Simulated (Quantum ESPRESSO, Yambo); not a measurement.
**G0W0 results for SnS$_{2}$**

```
CELL_PARAMETERS angstrom
      3.66963     0.00000     0.00000
     -1.83482     3.17800     0.00000
      0.00000     0.00000    11.64411
ATOMIC_POSITIONS crystal
  S  0.66667 0.33333 0.75188
  S  0.33333 0.66667 0.25188
  S  0.00000 0.00000 0.99804
  S  0.00000 0.00000 0.49804
  Sn 0.33333 0.66667 0.62508
  Sn 0.66667 0.33333 0.12508
```

Cell and atoms were relaxed with PBE+D3(BJ) from Materials Project entry mp-9984, within its symmetry.

Starting point: PBE (stringent potentials; pw.x of Quantum ESPRESSO, ONCV potentials, without SOC). G0W0 in Yambo: 3×3×1 Γ-centred k mesh, bands 9 to 404 and a 12 Ry block in the screening, 404 bands in G with the Bruneval-Gonze terminator, plasmon pole fitted at 27.2 eV.

The PBE gap along the band path is 1.06 eV and the PBE gap between the mesh's edge points (Γ → (0, 0.333, 0)) is 1.58 eV. The G0W0 gap between the same points is 2.50 eV and the PBE smallest direct gap on the mesh (at Γ) is 1.72 eV. The G0W0 direct gap at that point comes out as 2.66 eV and the estimate of the fundamental G0W0 gap (path gap plus the correction; the mesh misses a band edge) is 1.98 eV.

```csv
k point,band,E PBE (eV),E QP (eV),shift (eV),Z
Γ,VB,0.00,-0.71,-0.71,0.77
Γ,CB,1.72,1.95,0.23,0.79
"(0, 0.333, 0)",VB,-0.28,-0.96,-0.68,0.77
"(0, 0.333, 0)",CB,1.58,1.79,0.21,0.79
K,VB,-0.36,-1.08,-0.71,0.77
K,CB,2.49,2.74,0.25,0.79
```

Energies count from the PBE valence-band maximum.

Nearest settings tried, and what they do to the gap: 219 bands in G: -0 meV; 219 bands in W, 219 bands in G: +2 meV; 7 Ry block (277 vectors against 661): -82 meV. Not varied: mesh. So the settings aren't converged at that level. The k mesh is coarse.

Spin-orbit splittings are left out.

This is not the ordinary phase of the substance; no match was found in the copy of COD used, and its stability was not checked.
